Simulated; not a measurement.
An input:

Input:
```yaml
crystal:
  lattice:
    - [3.0925, 0.0, 0.0]
    - [0.0, 3.2998, 0.0]
    - [0.0, 0.0, 5.35637]
  atoms:
    - { symbol: Ti, position: [0.0, 0.0, 0.0] }
    - { symbol: B, position: [0.5, 0.5, 0.166666] }
    - { symbol: B, position: [0.0, 0.5, 0.333334] }
    - { symbol: Zr, position: [0.5, 0.0, 0.5] }
    - { symbol: B, position: [0.0, 0.5, 0.666666] }
    - { symbol: B, position: [0.5, 0.5, 0.833334] }
kpoints:
  mp_grid: { grid: [8, 7, 5] }
basis: { xc_grid: 2 }
hamiltonian:
  xc: pbesol
  pseudopotentials: { paw: { folder: ./paw }, kind: paw }
scf:
  occupations: { method: gaussian, width: 0.05 }
relax:
  f_tol: 0.02
  max_steps: 150
  cell: {}
output: { eigenvalues: true }
```

Problem. How many symmetry operations and irreducible k-points will the run report?

Solution. 8 operations, 60 of 280 k-points.

Problem. With a cutoff of 420 eV, how many plane waves at Γ?

Solution. 1085.

It took around 40 core-seconds (rough) on shared server cores.

Space group Pmmm. The start of the workflow was typed in or built on a structure type; neither database checked (COD, Materials Project) lists it. Its standing as an ambient phase is unchecked. The cell was relaxed with PBEsol under the symmetry of its start; its stability against distortions is not shown here. No spin polarisation was allowed.

Potentials: the earlier of the program's two PAW sets. The files were generated under PBE; for other functionals the program regenerates the frozen cores, and for LDA and PBEsol the local potential too.

The program is a plane-wave DFT code.
